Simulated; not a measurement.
KIO3:
```
KIO3
1.0
    3.09723     1.78819     5.16460
   -3.09723     1.78819     5.16460
    0.00000    -3.57637     5.16460
K I O
2 2 6
Direct
  0.75466   0.75466   0.75466
  0.25466   0.25466   0.25466
  0.00371   0.00371   0.00371
  0.50371   0.50371   0.50371
  0.15700   0.25828   0.76397
  0.25828   0.76397   0.15700
  0.76397   0.15700   0.25828
  0.26397   0.75828   0.65700
  0.65700   0.26397   0.75828
  0.75828   0.65700   0.26397
```

Relaxed with PBEsol. Special points in fractions of this cell's reciprocal vectors: Γ (0.000, 0.000, 0.000); T (0.500, 0.500, 0.500); H2 (0.753, 0.247, 0.500); H0 (0.500, -0.247, 0.247); L (0.500, 0.000, 0.000); S0 (0.373, -0.373, 0.000); S2 (0.627, 0.000, 0.373); F (0.500, 0.000, 0.500).

### Question
List the band energies nearest the valence-band maximum at these points for DFT-PBEsol with spin–orbit coupling with PAW potentials.

### Answer
In eV from the valence-band maximum; about four levels below and three above (degenerate sets whole), none deeper than 8.9 eV; points with the same levels are listed once.

```json
[
 {"k": "Γ", "below": "-0.81 -0.81 -0.02 -0.02", "above": "2.22 2.22 2.66 2.66"},
 {"k": "T", "below": "-0.81 -0.81 -0.81 -0.81", "above": "4.27 4.27 4.27 4.27"},
 {"k": "H2", "below": "-0.85 -0.85 -0.81 -0.81", "above": "3.46 3.46 3.63 3.63"},
 {"k": "L", "below": "-0.89 -0.89 -0.84 -0.84", "above": "4.14 4.14 4.50 4.50"},
 {"k": "S0", "below": "-1.01 -0.98 -0.71 -0.66", "above": "3.38 3.63 3.74"},
 {"k": "F", "below": "-0.89 -0.89 -0.57 -0.57", "above": "2.97 2.97 3.78 3.78"}
]
```

Space group R3c. The first step of the workflow began from a Materials Project structure, measured or hypothetical; the Crystallography Open Database copy checked does not list it. COD files the formula under space group No. 1, 160, so this cell is another polymorph or a model. Its standing as an ambient phase is unchecked. The PBEsol relaxation kept the symmetry of its start; its stability against distortions is not shown here.

Potentials: the later of the program's two PAW sets.
